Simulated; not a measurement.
Si:
```
Si
1.0
    5.71879     0.00000     0.00000
    0.00000     7.08869     0.00000
    0.00000     0.00000    28.00000
Si
6
Direct
  0.50000   0.35136   0.51594
  0.50000   0.64864   0.48406
  0.80182   0.16013   0.49733
  0.80182   0.83987   0.50267
  0.19818   0.16013   0.49733
  0.19818   0.83987   0.50267
```
Free-standing layer in the xy plane with vacuum along z and no interaction between images.

Relaxed with r²SCAN+D4.

All from r²SCAN+D4 in a plane-wave PAW code, unless another level is named. Give the electronic character.

metallic.

And the work function?

4.49 eV.

Space group P2/m. The layer was typed in or built on a layer type; whether it exists free-standing was not checked. The cell was relaxed with r²SCAN+D4 under the symmetry of its start; whether a distortion lowers the energy is not shown.

Potentials: the later of the program's two PAW sets.
